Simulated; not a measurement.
ZnO in space group P6_3/mmc (No. 194; Zn on 2b, O on 2c) under volume change, the unnamed program at the LDA level (PAW), shape and atoms relaxed at each volume.

```tsv
V (Å³/atom)	E − E(relaxed) (meV/atom)	P (GPa)	gap on the k-mesh (eV)
11.817	[?]	[?]	[?]
12.206	[?]	[?]	[?]
12.596	1.2	1.12	0.72
12.986	0.0	-0.01	0.70
13.375	1.0	-0.79	0.69
13.765	3.6	-1.32	0.69
14.154	7.2	-1.66	0.69
```

Complete the blanks.


- 11.817, E − E(relaxed) (meV/atom): 14.7
- 11.817, P (GPa): 4.80
- 11.817, gap on the k-mesh (eV): 0.78
- 12.206, E − E(relaxed) (meV/atom): 5.7
- 12.206, P (GPa): 2.69
- 12.206, gap on the k-mesh (eV): 0.75

What does a third-order Birch–Murnaghan fit give for V₀, B₀ and B′?

V₀ = 12.98 Å³/atom, B₀ = 31.7 GPa, B′ = 10.8.

The first step of the workflow began from a Materials Project structure, measured or hypothetical; the Crystallography Open Database copy checked does not list it. It is not the phase usual at ambient conditions (space group No. 186). Symmetry was held in the LDA relaxation; phonons show weakly imaginary modes. A crystal of weakly bound layers computed without a dispersion correction: the cell and the soft elastic constants depend strongly on that.

Potentials: the later of the program's two PAW sets.
